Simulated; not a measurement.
All numbers below come from DFT PBE, scalar-relativistic, plane waves, PAW. All cells share a 420 eV cutoff and Γ-centred k meshes spaced at most about 0.3 Å⁻¹ (2π included). No spin polarisation.

The zero of energy is the elements' standard structures at the same level (H₂ as a molecule); no fitted shifts are applied.

Temperature and zero-point effects are left out. Kohn–Sham gaps at this level usually fall short of measured ones. With hydrogen, zero-point motion can shift formation energies by some tens of meV/atom.

The competitors are the elements and 1 reference phase of this chemical system (from databases or known types: BeH2), relaxed at the same level; other known phases may be missing.

Problem. Find a crystal containing Be and H that lies within 0.1 eV/atom of the hull of database phases or under it, with a gap near 5.5 eV.

Solution. BeH₂, space group P-62c (No. 190), at -0.049 eV/atom against the elements, with a gap of 5.51 eV on its mesh. Around Be lie 4 H at 1.42–1.43 Å; H on a site of symmetry 2 is surrounded by 2 Be at 1.42 Å; around H on a site of symmetry m lie 2 Be at 1.42–1.43 Å.

```cif
data_structure
_symmetry_space_group_name_H-M 'P 1'
_symmetry_Int_Tables_number 1
_cell_length_a 6.8807
_cell_length_b 6.8807
_cell_length_c 4.4708
_cell_angle_alpha 90.000
_cell_angle_beta 90.000
_cell_angle_gamma 120.000
_cell_volume 183.31
loop_
_atom_site_label
_atom_site_type_symbol
_atom_site_fract_x
_atom_site_fract_y
_atom_site_fract_z
_atom_site_occupancy
Be1 Be 0.88115 0.35572 0.25000 1
Be2 Be 0.35572 0.88115 0.75000 1
Be3 Be 0.52543 0.64428 0.75000 1
Be4 Be 0.11885 0.47457 0.75000 1
Be5 Be 0.64428 0.52543 0.25000 1
Be6 Be 0.47457 0.11885 0.25000 1
H1 H 0.00000 0.33916 0.00000 1
H2 H 0.00000 0.33916 0.50000 1
H3 H 0.86508 0.55335 0.25000 1
H4 H 0.68828 0.13492 0.25000 1
H5 H 0.55335 0.86508 0.75000 1
H6 H 0.13492 0.68828 0.75000 1
H7 H 0.33916 0.00000 0.50000 1
H8 H 0.33916 0.00000 0.00000 1
H9 H 0.31172 0.44665 0.75000 1
H10 H 0.66083 0.66083 0.50000 1
H11 H 0.66083 0.66083 0.00000 1
H12 H 0.44665 0.31172 0.25000 1
```

The lowest competing phase:

```tsv
phase	space group	source	share of atoms	ΔE_f (eV/atom)
BeH2	Ibam (No. 72)	Materials Project	1.0000	-0.053
```

The candidate lies level with it within the noise. The candidate matches no cell in the subsets of the Crystallography Open Database and the Materials Project at hand. Shaken at random and relaxed again it fell by 15 meV/atom, so it probably isn't a firm minimum. Other answers may fit too; this one was computed.
